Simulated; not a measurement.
CoAs in space group Pnma (No. 62; Co on 4c, As on 4c) at seven volumes, r²SCAN (plane waves, PAW), shape and atoms relaxed at each. One row is withheld.

```tsv
V (Å³/atom)	P (GPa)
12.015	?
12.411	11.50
12.807	5.25
13.203	0.00
13.599	-4.34
13.995	-7.91
14.391	-10.99
```

Problem. Fit the shown pressures and predict the withheld one.

Solution. P = (3/2)B₀(x^(7/2) − x^(5/2))[1 + (3/4)(B′ − 4)(x − 1)] with x = (V₀/V)^(2/3). Least squares on the six rows gives V₀ = 13.205 Å³/atom, B₀ = 159 GPa, B′ = 5.07. At V = 12.015, x = 1.0650 and P = 19.09 GPa. The run itself gave 18.96 GPa.

The workflow started from a Materials Project entry (that database holds measured and hypothetical structures alike); the Crystallography Open Database copy checked does not list it. The cell is of the MnP type, the structure in which CoAs is known at ambient conditions. Its energy was not compared with that of other phases here. The r²SCAN relaxation kept the symmetry of its start; its stability against distortions is not shown here. The final state is ferromagnetic, the only order run, not a proven ground state. Other orbital occupations within this spin state were not tried.

Potentials: the later of the program's two PAW sets.
